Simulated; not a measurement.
Polymorphs of Lu2SiO

All numbers below come from DFT PBE, scalar-relativistic, plane waves, PAW. All cells share a 420 eV cutoff and Γ-centred k meshes spaced at most about 0.3 Å⁻¹ (about 0.25 or finer for metals, 2π included). No spin polarisation.

Formation energies are uncorrected and refer to the elements' standard structures at the same level (O₂ as a molecule).

All energies are static (0 K, no zero-point motion). Only the structures computed here compete, so a lower one can exist.

Invented guesses were relaxed alike, and ends that match in structure were merged. ΔE counts from the first row. Coordination counts Lu or Si atoms around O (for each partner element, those within 1.25 times its shortest distance or 1.15 times the sum of covalent radii, where it is the nearest in units of that sum or under 1.3; a plus sign parts groups by distance over the sum of covalent radii). The ends were matched against large subsets of the Crystallography Open Database and the Materials Project, so a missing match doesn't prove that a structure is unreported.

| # | reached from | type and space group | atoms | Å³/atom | coordination | ΔE (meV/atom) | gap on mesh (eV) | in databases |
| --- | --- | --- | --- | --- | --- | --- | --- | --- |
| 1 | random cell | P4/mmm (No. 123) | 4 | 19.3 | O 4 | 0 | 0.00 | no match |
| 2 | CrP2W type (Pmc2_1), changed on relaxing | Pmma (No. 51) | 8 | 17.4 | O 6 | 67 | 0.00 | no match |
| 3 | a cell proposed by chemical analogy | I4_1/amd (No. 141) | 8 | 18.3 | O 2+4 | 164 | 0.00 | no match |

The lowest: Space group P4/mmm (No. 123), tetragonal, a = 4.542 Å, c = 3.745 Å. Around Lu lie 2 O at 2.27 Å and 4 Si at 2.94 Å; Si is surrounded by 8 Lu at 2.94 Å; O is surrounded by 4 Lu at 2.27 Å. Its energy over the elements is −1.70 eV/atom. A negative formation energy is needed for stability but isn't enough: competing phases decide. An observed structure of this formula, if there is one, may be missing.

```yaml
crystal:
  lattice:
    - [4.54201, 0.00000, 0.00000]
    - [0.00000, 4.54201, 0.00000]
    - [0.00000, 0.00000, 3.74467]
  atoms:
    - { symbol: Lu, position: [0.50000, 0.00000, 0.00000] }
    - { symbol: Lu, position: [0.00000, 0.50000, 0.00000] }
    - { symbol: Si, position: [0.50000, 0.50000, 0.50000] }
    - { symbol: O, position: [0.00000, 0.00000, 0.00000] }
```

The second: Space group Pmma (No. 51), orthorhombic, a = 5.615 Å, b = 3.770 Å, c = 6.577 Å. Around Lu on its first site lie 4 O at 2.51 Å and 2 Si at 2.78 Å; Lu on its second site is surrounded by 2 O at 2.32 Å and 4 Si at 2.76 Å; Si has 6 Lu at 2.76–2.78 Å and 2 Si at 2.81 Å; around O lie 2 Lu at 2.32 Å, 4 Lu at 2.51 Å and 2 O at 2.81 Å. Counting Lu or Si atoms around O, the first has O 4 and the second has O 6. Cells relaxed within their symmetry can be saddle points. Some candidate types were left out of the draw beforehand, so a known form may be missing.
